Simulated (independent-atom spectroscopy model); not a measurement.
X-ray reflectivity of WSe₂ / Pt / InP / Nb₂O₅ / Si

Simulated: specular X-ray reflectivity by Parratt recursion with Névot-Croce roughness and Henke factors; no beam divergence or background; θ is the grazing angle of incidence, not 2θ. Photon energy 17479.3 eV; layers from the top.

```
layer  density (g/cm³)  thickness (nm)  roughness of its top (nm)
 WSe₂             8.81              44                       0.58
   Pt            19.17            3.84                       0.64
  InP              4.7            5.36                       0.36
Nb₂O₅             4.56            47.2                       0.34
   Si             2.33       substrate                       0.59
```

(θ (°), log₁₀ R): (0.060, -0.03), (0.070, -0.03), (0.080, -0.04), (0.090, -0.04), (0.100, -0.05), (0.110, -0.05), (0.120, -0.06), (0.130, -0.07), (0.140, -0.09), (0.150, -0.11), (0.160, -0.14), (0.170, -0.19), (0.180, -0.35), (0.190, -0.56), (0.200, -1.00), (0.210, -0.77), (0.220, -1.77), (0.230, -0.97), (0.240, -1.08), (0.250, -2.59), (0.260, -1.09), (0.270, -1.16), (0.280, -2.63), (0.290, -1.37), (0.300, -1.19), (0.310, -1.83), (0.320, -1.94), (0.330, -1.37), (0.340, -1.50), (0.350, -2.42), (0.360, -1.87), (0.370, -1.54), (0.380, -1.88), (0.390, -2.75), (0.400, -1.98), (0.410, -1.79), (0.420, -2.25), (0.430, -3.05), (0.440, -2.20), (0.450, -2.10), (0.460, -2.61), (0.470, -3.48), (0.480, -2.48), (0.490, -2.46), (0.500, -2.96), (0.510, -4.13), (0.520, -2.81), (0.530, -2.85), (0.540, -3.35), (0.550, -4.31), (0.560, -3.08), (0.570, -3.24), (0.580, -3.85), (0.590, -3.88), (0.600, -3.19), (0.610, -3.51), (0.620, -4.62), (0.630, -3.67), (0.640, -3.21), (0.650, -3.53)

The reflectivity stays below one half from 0.18° on. Away from its ends the grid shows 13 minima deeper than 0.02 in log₁₀ R, and log₁₀ R is -3.5 at 0.65°. Above the critical angle this step would barely resolve the fastest fringes.
